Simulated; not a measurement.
Data sheet: Gd₂O₃ (DFT)

Gd₂O₃:
```yaml
crystal:
  lattice:
    - [6.65438, 1.85129, 0.00000]
    - [-6.65438, 1.85129, 0.00000]
    - [-3.08063, 0.00000, 5.61575]
  atoms:
    - { symbol: Gd, position: [0.62622, 0.37378, 0.95924] }
    - { symbol: Gd, position: [0.37378, 0.62622, 0.04076] }
    - { symbol: O, position: [0.75000, 0.25000, 0.75000] }
    - { symbol: O, position: [0.42724, 0.57276, 0.76056] }
    - { symbol: O, position: [0.57276, 0.42724, 0.23944] }
    - { symbol: Gd, position: [0.12622, 0.87378, 0.45924] }
    - { symbol: Gd, position: [0.87378, 0.12622, 0.54076] }
    - { symbol: O, position: [0.25000, 0.75000, 0.25000] }
    - { symbol: O, position: [0.92724, 0.07276, 0.26056] }
    - { symbol: O, position: [0.07276, 0.92724, 0.73944] }
```
The run is spin-polarised; directions of the spins, atom by atom: ↑ ↑ 0 0 0 ↓ ↓ 0 0 0.

Space group P-3m1 (No. 164); conventional cell a = 3.6992 Å, b = 3.6992 Å, c = 5.8342 Å, α = 90.00°, β = 90.00°, γ = 120.00°.

Method: DFT-PBEsol with PAW potentials. Structure relaxed to zero pressure with the same functional. Other levels are named where they apply.

**Cell and energy**

```json
{
  "volume_per_atom": "13.84 Å³",
  "density": "8.70 g/cm³",
  "Formation energy from the elements (no fitted shifts)": "-3.47 eV/atom"
}
```

**Electronic structure**

```json
{
 "band_gap": "3.31 eV (direct)",
 "valence_band_maximum": "at Γ",
 "conduction_band_minimum": "at Γ",
 "electron_effective_mass": "2.5, 2.8, 4.6 mₑ (principal values)",
 "hole_effective_mass": "0.60, 1.7, 1.9 mₑ (principal values)"
}
```

**Magnetism**

```json
{
  "magnetic_order": "antiferromagnetic",
  "net_moment": "0.00 μB per atom"
}
```

The workflow started from a Materials Project entry (that database holds measured and hypothetical structures alike); the Crystallography Open Database copy checked does not list it. COD files the formula under space group No. 199, 206. Its standing as an ambient phase is unchecked. The PBEsol relaxation kept the symmetry of its start, as lowered by the spin order; its stability against distortions is not shown here. Spin order of the final state: antiferromagnetic, chosen from 5 collinear starts compared on coarse meshes (ties went to the first, and starts can fall back to one state), not a proven ground state. Caveat: open 4f shells can settle in a state that is not the lowest. No Hubbard U is applied. Point labels and valley counts follow the cell and symmetry of the run, lower than the named group. The references are the lowest solids computed at this level, not always the standard phases (solids in place of the gases). Scalar-relativistic: spin–orbit coupling is off unless named, which matters more the heavier the elements.

Potentials: the later of the program's two PAW sets.
